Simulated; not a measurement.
## Settings compared: PdRh2

Run with:

```bash
dft run input.yaml --threads 1 --pin off --max-ram 2560MiB --backend cpu --events-out ev --progress --plain --runs-dir out
```

The input file (plane waves):

```yaml
crystal:
  lattice:
    - [0.0, 2.832816, 2.832816]
    - [2.832816, 0.0, 2.832816]
    - [2.832816, 2.832816, 0.0]
  atoms:
    - { symbol: Pd, position: [0.0, 0.0, 0.0] }
    - { symbol: Rh, position: [0.25, 0.25, 0.25] }
    - { symbol: Rh, position: [0.75, 0.75, 0.75] }
  symmetry: { tolerance: 0.0003 }
kpoints:
  mp_grid: { grid: [6, 6, 6], shift: [0, 0, 0] }
magnetization:
  spin_polarized: false
scf:
  occupations: { method: fermi_dirac, width: 0.0171 }
hamiltonian:
  pseudopotentials: { kind: paw }
  xc: pbesol
basis:
  ecutwfc: 420
output:
  forces: true
  stress: true
  eigenvalues: true
relax:
  max_steps: 40
  cell: {}
```

Origin of the cell: a known structure type with other elements, at an estimated volume, so it need not be a known compound.

Output of this run (shortened):

```
Pseudopotentials: kind: paw
Pseudopotential: Pd, paw, valence charge 18, recommended cutoff 420 eV (normal), Pd.paw
Pseudopotential: Rh, paw, valence charge 17, recommended cutoff 420 eV (normal), Rh.paw
Functional definition: PBEsol
  exchange = pbesol_x
  correlation = pbesol_c
Crystal: 3 atoms, lattice volume = 45.466 Å³
Basis set: ecut = 420 eV, 893 PW (Γ), exchange–correlation on 54×54×54 points (8 copies of the dense FFT grid, shifted against one another)
Bands: 32, of which v1, the nominal top of the filled ones, is band 26 counted from 1 (25 counted from 0)
Symmetry: 48 space group operations
Space group: Fm-3m (ITA 225), of the structure as read, at distance tolerance 1.1e-3 Å
k-points: 16 of 216
[… 4 lines left out …]
Initial density: superposition of atomic densities (neutral atoms: chi_scale 0, normalization atom), corrected by the library's trained network
Functional: x = pbesol(κ = 0.804, μ = 0.123457), c = pbesol(β = 0.046)
SCF iter   1: F=—  HF=-19581.520539 eV  Δρ=2.26e-2  dr2=1.42e-1
SCF iter   2: F=—  HF=-19581.506326 eV  Δρ=1.30e-2  dr2=5.62e-2  defer=10
SCF iter   3: F=—  HF=-19581.494178 eV  Δρ=4.54e-3  dr2=1.36e-2  defer=10
SCF iter   4: F=—  HF=-19581.492693 eV  Δρ=2.57e-3  dr2=4.61e-3  defer=10
SCF iter   5: F=—  HF=-19581.492075 eV  Δρ=3.99e-4  dr2=1.06e-4  defer=10
SCF iter   6: F=—  HF=-19581.492069 eV  Δρ=2.77e-5  dr2=4.17e-7  defer=10
SCF iter   7: F=—  HF=-19581.492089 eV  Δρ=1.14e-5  dr2=5.59e-8
SCF iter   8: F=-19581.492089 eV  HF=-19581.492089 eV  Δρ=1.43e-6  dr2=1.18e-9
relax step   1: F+E_penalty+E_count = -19581.492089 eV  Δ(F+E_penalty+E_count) = +0.000e0 eV  max|allowed force component| = 1.850e-17 eV/Å  Δτ_max = 0.0000 Å  P = +19.327 GPa  Ω = 45.466 Å³ […]
relax step   2: F+E_penalty+E_count = -19581.677684 eV  Δ(F+E_penalty+E_count) = -1.856e-1 eV  max|allowed force component| = 8.095e-17 eV/Å  Δτ_max = 0.0000 Å  P = -5.317 GPa  Ω = 50.774 Å³ […]
relax step   3: F+E_penalty+E_count = -19581.702805 eV  Δ(F+E_penalty+E_count) = -2.512e-2 eV  max|allowed force component| = 1.025e-16 eV/Å  Δτ_max = 0.0000 Å  P = -0.869 GPa  Ω = 49.526 Å³ […]
relax step   4: F+E_penalty+E_count = -19581.703527 eV  Δ(F+E_penalty+E_count) = -7.217e-4 eV  max|allowed force component| = 1.195e-16 eV/Å  Δτ_max = 0.0000 Å  P = +0.053 GPa  Ω = 49.290 Å³ […]
relax step   5: F+E_penalty+E_count = -19581.703523 eV  Δ(F+E_penalty+E_count) = +4.361e-6 eV  max|allowed force component| = 1.133e-16 eV/Å  Δτ_max = 0.0000 Å  P = +0.001 GPa  Ω = 49.303 Å³ […]
relax step   6: F+E_penalty+E_count = -19581.705315 eV  Δ(F+E_penalty+E_count) = -1.792e-3 eV  max|allowed force component| = 1.241e-16 eV/Å  Δτ_max = 0.0000 Å  P = -0.001 GPa  Ω = 49.303 Å³  stress off target by 1.24e-3 GPa […]
SCF 6 converged in 8 iterations: F = -19581.705315 eV  dr2 = 6.62e-14
basis re-selected at this cell: Δ(F+E_penalty+E_count) = -1.792e-3 eV, ΔP = -0.002 GPa vs the last step (what re-selecting the basis moved, of the pressure what is left beyond the Pulay corre […]
SCF converged after 8 iterations
Free energy (F): -19581.705315 eV
Harris-Foulkes:  -19581.705315 eV  (|F-HF|=0.00e0)
Internal energy: -19581.698969 eV  (E = F + TS)
E sigma→0 (E₀):  -19581.702142 eV
Entropy (-TS):   -0.006346 eV (-2.115 meV/atom)
Fermi energy:    17.593417 eV
--- Per-component energies (eV) ---
  E_band       = -509.810680
  E_kinetic    = 1658.611540
  E_local      = -5990.033328  (includes V_loc(G=0)·N_el)
  E_nonlocal   = 934.836444
  E_hartree    = 2262.795446
  E_xc         = -606.870487
  E_vxc        = -764.384601  (∫ρ·V_xc dr)
  E_paw        = -10733.307221  (= ΣΔE_a)
  E_vpaw       = -874.433475  (= ΣTr[D̂ρ^β])
  E_aug_tail   = 0.001860  (compensation charges beyond the density's cutoff)
  E_ewald      = -7108.588146
  E_core_change = 0.854924  (= ΣΔE_core)
  E_smearing   = -0.006346  (= −TS)
  Σ components = -19581.705315   (vs F -19581.705315, Δ=0.00e0)
--- Forces (eV/Å), atoms counted from 1 ---
  atom   1  Pd     0.000000    -0.000000    -0.000000
  atom   2  Rh     0.000000     0.000000     0.000000
  atom   3  Rh    -0.000000    -0.000000    -0.000000
  max |Σ_I F_I| component: 6.48e-17 eV/Å
--- Stress (GPa, compression-positive) ---
       -0.001244       0.000000      -0.000000
        0.000000      -0.001244       0.000000
       -0.000000       0.000000      -0.001244
  P = ⅓ Tr σ = -0.0012 GPa (-0.012 kbar)
--- Relaxed structure (5 steps of the walk, 5 accepted, 1 SCFs on fresh bases) ---
  F+E_penalty+E_count = -19581.705315 eV   max|allowed force component| = 1.241e-16 eV/Å   (the final SCF, on the basis selected at the relaxed cell)
  cell:  # Å, volume = 49.3031 Å³
    - [0.0, 2.910370, 2.910370]
    - [2.910370, 0.0, 2.910370]
    - [2.910370, 2.910370, 0.0]
  atoms:
    - { symbol: Pd, position: [0.0, 0.0, 0.0] }
    - { symbol: Rh, position: [0.25, 0.25, 0.25] }
    - { symbol: Rh, position: [0.750000, 0.750000, 0.750000] }
```

The same input was run again with these changes:

1. `scf.lower_state_search` default → "off"; `scf.initial_density.chi_scale` default → 0.3
2. `kpoints.mp_grid.grid` [6, 6, 6] → [2, 2, 2]
3. `crystal.symmetry` { tolerance: 0.0003 } → { detect: false }; `magnetization` { spin_polarized: false } → { spin_polarized: true } (starts: ferro); typed moments: Pd1 2, Rh2 1, Rh3 2
4. `scf.convergence.dr2_threshold` default → 0.0; `scf.max_iter` default → 80

| run | end | SCF iterations | volume (Å³/atom) | max force component (eV/Å) | gap on mesh (eV) | moment (μB) | ΔE(σ→0) (meV/atom) |
| --- | --- | --- | --- | --- | --- | --- | --- |
| base | converged | 40 | 16.43 | 0.000 | none | – | 0 |
| 1 | converged | 42 | 16.43 | 0.000 | none | – | 0.00 |
| 2 | converged | 37 | 16.94 | 0.000 | – | – | 207.50 |
| 3 | converged | 253 | 14.43 | 0.000 | none | 0.00 | -535.91 |
| 4 | input refused | 0 | – | – | – | – | – |

Energies are compared only where functional, datasets, charge and starting cell are the same.


Not properties of the system: run 2 (too coarse or loose: `kpoints.mp_grid.grid` = [2, 2, 2]).

Caveats of the base run: no moments, though an odd count or open d shells may carry them; the k mesh is coarse if the cell is a metal; the relaxation held the start's symmetry, so the end may be a saddle point.

Run 3: a starting moment was lost; the program displaced the start to leave a saddle point.

The base run ran for 6 s on 1 thread of Intel(R) Xeon(R) 6975P-C (Granite Rapids) (shared host), peak memory 0.47 GiB, from the program's own first density.
